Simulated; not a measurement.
A run. Input:

Input:
```yaml
crystal:
  lattice:
    - [5.1618847224, 0.0, 0.0]
    - [0.0, 5.2122063396, 0.0]
    - [-0.8984597973, 0.0, 5.2769493368]
  atoms:
    - { symbol: Hf, position: [0.2757379383, 0.4571239635, 0.7083882444] }
    - { symbol: Hf, position: [0.7242620617, 0.5428760365, 0.2916117556] }
    - { symbol: Hf, position: [0.7242620617, 0.9571239635, 0.7916117556] }
    - { symbol: Hf, position: [0.2757379383, 0.0428760365, 0.2083882444] }
    - { symbol: O, position: [0.4491805006, 0.742818564, 0.9766380477] }
    - { symbol: O, position: [0.5508194994, 0.257181436, 0.0233619523] }
    - { symbol: O, position: [0.5508194994, 0.242818564, 0.5233619523] }
    - { symbol: O, position: [0.4491805006, 0.757181436, 0.4766380477] }
    - { symbol: O, position: [0.0670929871, 0.3285526517, 0.348517275] }
    - { symbol: O, position: [0.9329070129, 0.6714473483, 0.651482725] }
    - { symbol: O, position: [0.9329070129, 0.8285526517, 0.151482725] }
    - { symbol: O, position: [0.0670929871, 0.1714473483, 0.848517275] }
kpoints:
  mp_grid: { grid: [6, 6, 5] }
  band_path:
    path:
      - [[0.0, 0.0, 0.0], [0.0, 0.5, 0.0], [0.0, 0.5, 0.5], [0.0, 0.0, 0.5], [0.0, 0.0, 0.0], [-0.5, 0.0, 0.5], [-0.5, 0.5, 0.5], [0.0, 0.5, 0.0], [-0.5, 0.5, 0.0], [-0.5, 0.0, 0.0], [0.0, 0.0, 0.0]]  # Γ-Z-D-B-Γ-A-E-Z-C_2-Y_2-Γ
      - [VBM, CBM]
    npoints: 11
basis: { xc_grid: 2 }
hamiltonian:
  xc: pbe
  pseudopotentials: { paw: { folder: ./paw }, kind: paw }
scf:
  n_extra_bands: 24
  convergence: { dr2_threshold: 0.0000000001 }
  occupations: { method: fixed }
checkpoint: { write: static.run }
output:
  forces: true
  stress: true
  eigenvalues: true
  cutoff_correction: 700 eV
  dos:
    e_range: [-15.0, 12.0]
    de: 0.05
    nscf_kmesh: { grid: [8, 8, 8] }
    projected: { site_lists: { cell: [Hf, O] } }
```

Output (shortened):

```
Pseudopotential: Hf, paw, valence charge 26
Pseudopotential: O, paw, valence charge 6
Functional definition: PBE
Crystal: 12 atoms, lattice volume = 141.975 Å³
Basis set: ecut = 420 eV, 2773 PW (Γ), exchange–correlation on 72×72×72 points (8 copies of the dense FFT grid, shifted against one another)
Bands: 100, of which v1, the nominal top of the filled ones, is band 76 counted from 1 (75 counted from 0)
Symmetry: 4 space group operations
Space group: P21/c (ITA 14), of the structure as read, at distance tolerance 5.2e-5 Å
k-points: 64 of 180
SCF iter   1: F=—  HF=-67452.621194 eV  |F-HF|=—  |Δ(HF+E_count)|=         —  Δρ=8.62e-2  dr2=8.52e0  ethr=3.10e-3  ⟨swp⟩=4.0  Hψ=16986  notcnv=0  defer=1171
preconditioner: auto → Resta (q_TF=auto, 2.759 Å⁻¹)
SCF iter   2: F=—  HF=-67450.713147 eV  |F-HF|=—  |Δ(HF+E_count)|=    1.91e0  Δρ=4.09e-2  dr2=2.16e0  ethr=3.10e-3  ⟨swp⟩=2.0  Hψ=12324  notcnv=0  defer=1179
SCF iter   3: F=—  HF=-67450.220680 eV  |F-HF|=—  |Δ(HF+E_count)|=   4.92e-1  Δρ=2.18e-2  dr2=5.96e-1  ethr=1.42e-3  ⟨swp⟩=2.0  Hψ=9230  notcnv=0  defer=1392
SCF iter   4: F=—  HF=-67450.070381 eV  |F-HF|=—  |Δ(HF+E_count)|=   1.50e-1  Δρ=7.24e-3  dr2=5.67e-2  ethr=3.92e-4  ⟨swp⟩=2.0  Hψ=10266  notcnv=0  defer=1387
SCF iter   5: F=—  HF=-67450.106949 eV  |F-HF|=—  |Δ(HF+E_count)|=   3.66e-2  Δρ=3.54e-3  dr2=1.64e-2  ethr=3.73e-5  ⟨swp⟩=2.0  Hψ=9470  notcnv=0  defer=1403
SCF iter   6: F=—  HF=-67450.103647 eV  |F-HF|=—  |Δ(HF+E_count)|=   3.30e-3  Δρ=7.64e-4  dr2=8.59e-4  ethr=1.08e-5  ⟨swp⟩=2.0  Hψ=9367  notcnv=0  defer=1408
SCF iter   7: F=—  HF=-67450.105372 eV  |F-HF|=—  |Δ(HF+E_count)|=   1.73e-3  Δρ=4.93e-4  dr2=3.02e-4  ethr=5.65e-7  ⟨swp⟩=2.0  Hψ=10732  notcnv=0  defer=1407
SCF iter   8: F=—  HF=-67450.105570 eV  |F-HF|=—  |Δ(HF+E_count)|=   1.98e-4  Δρ=4.24e-4  dr2=1.98e-4  ethr=1.99e-7  ⟨swp⟩=2.0  Hψ=10223  notcnv=0  defer=1257
SCF iter  14: F=-67450.105493 eV  HF=-67450.105493 eV  |F-HF|=4.37e-11  |Δ(HF+E_count)|=  7.28e-11  Δρ=2.65e-7  dr2=6.85e-11  ethr=1.00e-12  ⟨swp⟩=12.3  Hψ=37109  notcnv=0
SCF 1 converged in 14 iterations: F = -67450.105493 eV  dr2 = 6.85e-11
NSCF: frozen V_eff on 80 k-points
NSCF: frozen V_eff on 80 k-points
NSCF: frozen V_eff on 80 k-points
NSCF: frozen V_eff on 80 k-points
NSCF: frozen V_eff on 21 k-points
NSCF: frozen V_eff on 16 k-points
NSCF: frozen V_eff on 27 k-points
NSCF: frozen V_eff on 19 k-points
NSCF: frozen V_eff on 12 k-points
NSCF: frozen V_eff on 5 k-points
NSCF: frozen V_eff on 123 k-points
NSCF: frozen V_eff on 170 k-points
SCF converged after 14 iterations
Free energy (F): -67450.105493 eV
Harris-Foulkes:  -67450.105493 eV  (|F-HF|=4.37e-11)
Internal energy: -67450.105493 eV  (E = F + TS)
E sigma→0 (E₀):  -67450.105493 eV
Estimated correction to a cutoff of 700 eV: -0.041946 eV
Fermi energy:    12.556929 eV
--- Per-component energies (eV) ---
  E_band       = -239.810066
  E_kinetic    = 2966.700291
  E_local      = -29869.342271  (includes V_loc(G=0)·N_el)
  E_nonlocal   = 674.569762
  E_hartree    = 14167.564640
  E_xc         = -1637.556833
  E_vxc        = -1748.568690  (∫ρ·V_xc dr)
  E_paw        = -32100.984845  (= ΣΔE_a)
  E_vpaw       = -598.304825  (= ΣTr[D̂ρ^β])
  E_aug_tail   = 0.006547  (compensation charges beyond the density's cutoff)
  E_ewald      = -21651.062784
  E_smearing   =  0.000000  (= −TS)
  E_closure    = 0.000000  (closes the sum)
  Σ components = -67450.105493   (vs F -67450.105493, Δ=0.00e0)
  [band-id]    e_kinetic+e_local+e_nonlocal+2·e_hartree+e_vxc+e_vpaw+e_augmentation_tail = -239.809905   (vs E_band -239.810066, Δ=1.60e-4)
--- Forces (eV/Å), atoms counted from 1 ---
  atom   1  Hf     0.00014996    -0.00113613    -0.00077834
  atom   2  Hf    -0.00014996     0.00113613     0.00077834
  atom   3  Hf    -0.00014996    -0.00113613     0.00077834
  atom   4  Hf     0.00014996     0.00113613    -0.00077834
  atom   5  O      0.00044266    -0.00077269     0.00016049
  atom   6  O     -0.00044266     0.00077269    -0.00016049
  atom   7  O     -0.00044266    -0.00077269    -0.00016049
  atom   8  O      0.00044266     0.00077269     0.00016049
  atom   9  O      0.00069261    -0.00022201    -0.00002877
  atom  10  O     -0.00069261     0.00022201     0.00002877
  atom  11  O     -0.00069261    -0.00022201     0.00002877
  atom  12  O      0.00069261     0.00022201    -0.00002877
  max |Σ_I F_I| component: 0.00e0 eV/Å
--- Stress (GPa, compression-positive) ---
        0.008563       0.000000       0.003133
        0.000000       0.009581       0.000000
        0.003133       0.000000       0.016674
  P = ⅓ Tr σ = 0.0116 GPa (0.116 kbar)
--- Band table (eV; the first three rows and the last of 64) ---
  k-point 0: bands = ["-47.9430", "-47.9254", "-47.9229", "-47.9221", "-16.9517", "-16.9266", "-16.8996", "-16.7354", "-16.6686", "-16.6359", "-16.6124", "-16.5781", "-16.5503", "-16.5501", "-16.4994", "-16.4482", "-5.4287", "-4.1333", "-4.0187", "-3.9650", …
  k-point 1: bands = ["-47.9412", "-47.9268", "-47.9229", "-47.9225", "-16.9284", "-16.8904", "-16.8844", "-16.7582", "-16.6950", "-16.6225", "-16.6077", "-16.5997", "-16.5517", "-16.5401", "-16.5049", "-16.4822", "-5.2840", "-4.0949", "-4.0809", "-3.9592", …
  k-point 2: bands = ["-47.9366", "-47.9310", "-47.9229", "-47.9228", "-16.8654", "-16.8466", "-16.8187", "-16.7809", "-16.7668", "-16.6700", "-16.5902", "-16.5878", "-16.5640", "-16.5429", "-16.5286", "-16.5176", "-4.8999", "-4.4194", "-4.0065", "-3.9528", …
  k-point 63: bands = ["-47.9312", "-47.9312", "-47.9255", "-47.9255", "-16.9287", "-16.9287", "-16.8944", "-16.8944", "-16.6209", "-16.6209", "-16.5585", "-16.5585", "-16.5425", "-16.5425", "-16.4915", "-16.4915", "-4.5703", "-4.5703", "-4.2542", "-4.2542", …
```

Cost: around 7 core-minutes (rough) on shared cores.

Space group P2_1/c. The PBE relaxation kept the symmetry of its start. The run is not spin-polarised. Spin–orbit coupling is left out wherever it is not named.

Potentials: the earlier of the program's two PAW sets.

The program is a plane-wave DFT code.
